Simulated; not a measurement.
Cr$_{2}$CF$_{2}$:
```yaml
crystal:
  lattice:
    - [2.91743, 0.00000, 0.00000]
    - [-1.45871, 2.52657, 0.00000]
    - [0.00000, 0.00000, 36.00000]
  atoms:
    - { symbol: F, position: [0.00000, 0.00000, 0.43281] }
    - { symbol: Cr, position: [0.66667, 0.33333, 0.47003] }
    - { symbol: C, position: [0.00000, 0.00000, 0.50000] }
    - { symbol: Cr, position: [0.33333, 0.66667, 0.52997] }
    - { symbol: F, position: [0.00000, 0.00000, 0.56719] }
```
The run is spin-polarised.
Free-standing layer in the xy plane with vacuum along z and no interaction between images.

Relaxed with PBE.

Q: All from DFT-PBE with PAW potentials, unless another level is named. Give the magnetic order.

A: ferromagnetic.

Q: Give the net moment.

A: 0.81 μB per atom.

Space group P-3m1 (M2XT2 MXene (hcp sites)-type). The layer was typed in or built on a layer type; whether it exists free-standing was not checked. The PBE relaxation kept the symmetry of its start; its stability against distortions is not shown here. Magnetic state: ferromagnetic, chosen from 4 collinear starts compared on coarse meshes (ties went to the first, and starts can fall back to one state), not a proven ground state. No Hubbard U is applied.

Potentials: the later of the program's two PAW sets.
